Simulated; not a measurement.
**Structure search for ReRhO**

Theory: DFT PBE, scalar-relativistic, plane waves, PAW. Settings: cutoff 420 eV, Γ-centred meshes spaced at most about 0.3 Å⁻¹, and about 0.25 Å⁻¹ or finer for metals (2π included), Gaussian smearing. No spin polarisation.

The zero of energy is the elements' standard structures at the same level (O₂ as a molecule); no fitted shifts are applied.

Temperature and zero-point effects are left out. Larger cells and other orderings weren't all tried, so the list isn't exhaustive. These runs have no spin–orbit coupling, which can matter for Re.

Invented guesses were relaxed alike, and ends that match in structure were merged. ΔE counts from the first row. Coordination counts O atoms around Re and Rh (those within 1.25 times the shortest such distance or 1.15 times the sum of covalent radii, 1.27 where that leaves under three; the shortest distance is added where it exceeds 1.18 times the sum of covalent radii). The ends were matched against large subsets of the Crystallography Open Database and the Materials Project, so a missing match doesn't prove that a structure is unreported.

```csv
#,reached from,type and space group,atoms,Å³/atom,coordination,ΔE (meV/atom),gap on mesh (eV),in databases
1,LiHPd type (P4/mmm),P4/mmm (No. 123),3,16.0,"Re 2, Rh 8 from 3.1 Å",0,0.00,no match
2,EuAgAs type (P6_3/mmc),P6_3/mmc (No. 194),6,13.0,"Re 3, Rh 6 from 2.8 Å",180,0.00,no match
3,LiInPt type (P-6m2),P-6m2 (No. 187),3,12.3,"Re 6 from 2.7 Å, Rh 3",395,0.00,no match
4,random cell,P4/mmm (No. 123),3,12.4,"Re 4, Rh 2",517,0.00,no match
5,CrCoGe type (P6_3/mmc),P6_3/mmc (No. 194),6,13.3,"Re 6 from 2.7 Å, Rh 6 from 2.7 Å",898,0.00,no match
```

The lowest: Space group P4/mmm (No. 123), tetragonal, a = 3.576 Å, c = 3.750 Å. Around Re lie 2 O at 1.87 Å and 4 Rh at 2.53 Å; Rh is surrounded by 4 Re at 2.53 Å; around O lie 2 Re at 1.87 Å. Its energy over the elements is +0.06 eV/atom. The separate elements lie lower, so it is unstable against them. An observed structure of this formula, if there is one, may be missing.

Space group P4/mmm (No. 123). a = 3.576 Å, b = 3.576 Å, c = 3.750 Å, α = 90.00°, β = 90.00°, γ = 90.00°
```tsv
atom	site	symmetry	x	y	z
Re	1c	4/mmm	0.5000	0.5000	0.0000
Rh	1a	4/mmm	0.0000	0.0000	0.0000
O	1d	4/mmm	0.5000	0.5000	0.5000
```

The second: Space group P6_3/mmc (No. 194), hexagonal, a = 3.417 Å, c = 7.713 Å. Around Re lie 3 O at 1.97 Å and 6 Rh at 2.76 Å; Rh is surrounded by 6 O at 2.76 Å and 6 Re at 2.76 Å; O is surrounded by 3 Re at 1.97 Å and 6 Rh at 2.76 Å. Counting O atoms around Re and Rh, the first has Re 2, Rh 8 from 3.1 Å and the second has Re 3, Rh 6 from 2.8 Å. Cells relaxed within their symmetry can be saddle points.

```
Re Rh O
1.0
     3.41737    0.00000    0.00000
    -1.70868    2.95953    0.00000
     0.00000    0.00000    7.71317
Re Rh O
2 2 2
Direct
  0.66667 0.33333 0.75000
  0.33333 0.66667 0.25000
  0.00000 0.00000 0.50000
  0.00000 0.00000 0.00000
  0.33333 0.66667 0.75000
  0.66667 0.33333 0.25000
```

Some candidate types were left out of the draw beforehand, so a known form may be missing.
